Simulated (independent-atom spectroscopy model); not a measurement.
X-ray reflectivity of BN / TiN / GaN / SiC

Calculated: specular X-ray reflectivity by Parratt recursion with Névot-Croce roughness and Henke factors; no beam divergence or background; θ is the grazing angle of incidence, not 2θ. Photon energy 10000 eV; layers from the top.

```
layer  density (g/cm³)  thickness (nm)  roughness of its top (nm)
   BN              1.9            4.62                       0.53
  TiN             4.82            14.8                       0.92
  GaN             5.87            2.96                       0.32
  SiC             3.21       substrate                       0.28
```

(θ (°), log₁₀ R): (0.090, -0.01), (0.130, -0.01), (0.170, -0.02), (0.210, -0.05), (0.250, -0.27), (0.290, -1.36), (0.330, -1.97), (0.370, -1.94), (0.410, -2.47), (0.450, -3.11), (0.490, -3.97), (0.530, -2.95), (0.570, -2.68), (0.610, -2.91), (0.650, -3.95), (0.690, -3.48), (0.730, -3.04), (0.770, -3.17), (0.810, -3.90), (0.850, -4.40), (0.890, -3.66), (0.930, -3.71), (0.970, -4.33), (1.010, -5.54), (1.050, -4.41), (1.090, -4.46), (1.130, -5.17), (1.170, -5.09), (1.210, -4.78), (1.250, -5.15), (1.290, -6.12), (1.330, -5.03), (1.370, -4.91), (1.410, -5.43), (1.450, -6.23), (1.490, -5.18), (1.530, -5.08), (1.570, -5.55), (1.610, -6.13), (1.650, -5.40), (1.690, -5.31), (1.730, -5.68), (1.770, -6.02), (1.810, -5.61), (1.850, -5.55), (1.890, -5.87), (1.930, -6.12), (1.970, -5.84), (2.010, -5.81), (2.050, -6.13), (2.090, -6.37), (2.130, -6.13), (2.170, -6.12), (2.210, -6.44), (2.250, -6.67), (2.290, -6.46), (2.330, -6.47), (2.370, -6.79), (2.410, -6.94), (2.450, -6.73)

The reflectivity stays below one half from 0.29° on. Away from its ends the grid shows 14 minima deeper than 0.02 in log₁₀ R, and log₁₀ R is -6.7 at 2.45°. Above the critical angle this step would barely resolve the fastest fringes.
